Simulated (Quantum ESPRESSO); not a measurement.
```
KSrCFO3
1.0
    5.31426     0.00000     0.00000
   -2.65713     4.60228     0.00000
    0.00000     0.00000     4.76639
K Sr C O F
1 1 1 3 1
Direct
  0.66667   0.33333   0.00000
  0.33333   0.66667   0.50000
  0.00000   0.00000   0.50000
  0.85405   0.70809   0.50000
  0.85405   0.14595   0.50000
  0.29191   0.14595   0.50000
  0.33333   0.66667   0.00000
```
The cell was made here from a computed Materials Project entry: O4 and its equivalents moved by 0.04 Å along (0.00, -1.00, 0.00), space group kept. The parent is KSrCO3F in P-6m2; whether this form has been observed was not checked. Stability against distortions was not tested.

A lattice sum over point charges, one formal value an element (K +1, Sr +2, C +4, O -2, F -1), with no Sternheimer factor, costs far less than a self-consistent run. Taken along the main axis of each site's self-consistent tensor, it gives:

| site | V along that axis, point charges (a.u.) |
|---|---|
| K (atom 1) | -0.035 |
| Sr (atom 2) | 0.001 |
| C (atom 3) | 0.350 |
| F (atom 7) | 0.057 |

Question: How do the values of the PAW reconstruction of the field gradient on a scalar-relativistic PBE ground state (a modified build of Quantum ESPRESSO, JTH datasets) compare?

Answer: 
| site | Vzz, PAW (a.u.) | PAW over point charges |
|---|---|---|
| K | -0.193 | 5.5 |
| Sr | -0.244 | – |
| C | 0.347 | 1.0 |
| F | -0.025 | -0.4 |
Along that axis the sign differs on F.  Cores are frozen. Against all-electron runs on small test molecules, this scheme's |Vzz| missed by +10 % on K, +9 % on C, −2 to +6 % on O, −6 to +4 % (−29 % in KF) on F. Sr had no test against all-electron runs.
